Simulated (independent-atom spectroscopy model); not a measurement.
## SrEuZnWO₆: photoelectron survey

Material: SrEuZnWO₆, density 7.427 g/cm³ (from a DFT-relaxed cell). Simulated survey. Each area is atoms × Dirac-Hartree-Slater cross section × dipole angular factor (unpolarised light) × TPP-2M mean free path, with flat transmission and tabulated elemental binding energies, so there are no chemical shifts. The TPP-2M gap parameter is set to 0, which shortens the paths if the solid is an insulator. Listed are full shells bound by more than 14 eV, with kinetic energy above 150 eV and area above 1 % of the strongest (a doublet is listed only if both partners pass the cuts on binding and kinetic energy, and then whole if its stronger partner passes 1 %); Auger lines and the 2s levels of N, O and F are left out, and shallow levels are bands in real solids.

Conditions: photon energy 1486.7 eV, 60° between source and analyser.

```tsv
binding energy (eV)	assignment	relative intensity
20.1	Sr 4p3/2	3.4
21.6	Sr 4p1/2	1.8
22.0	Eu 5p	5.2
31.4	W 4f7/2	34.9
32.0	Eu 5s	1.8
33.6	W 4f5/2	27.5
36.8	W 5p3/2	5.4
38.9	Sr 4s	2.0
45.3	W 5p1/2	2.4
75.6	W 5s	2.5
88.6	Zn 3p3/2	12.0
91.4	Zn 3p1/2	6.2
127.7	Eu 4d5/2	35.4
133.0	Eu 4d3/2	24.5
134.2	Sr 3d5/2	18.1
136.0	Sr 3d3/2	12.5
139.8	Zn 3s	6.7
243.5	W 4d5/2	55.8
255.9	W 4d3/2	38.1
257.0	Eu 4p3/2	21.9
270.0	Sr 3p3/2	25.5
280.3	Sr 3p1/2	13.0
284.0	Eu 4p1/2	10.0
358.7	Sr 3s	10.6
360.0	Eu 4s	8.3
423.6	W 4p3/2	27.1
490.4	W 4p1/2	10.5
532.0	O 1s	86.4
594.1	W 4s	8.6
1021.8	Zn 2p3/2	54.2
1044.9	Zn 2p1/2	27.0
1127.5	Eu 3d5/2	100.0
1158.6	Eu 3d3/2	65.3
1196.2	Zn 2s	13.0
```
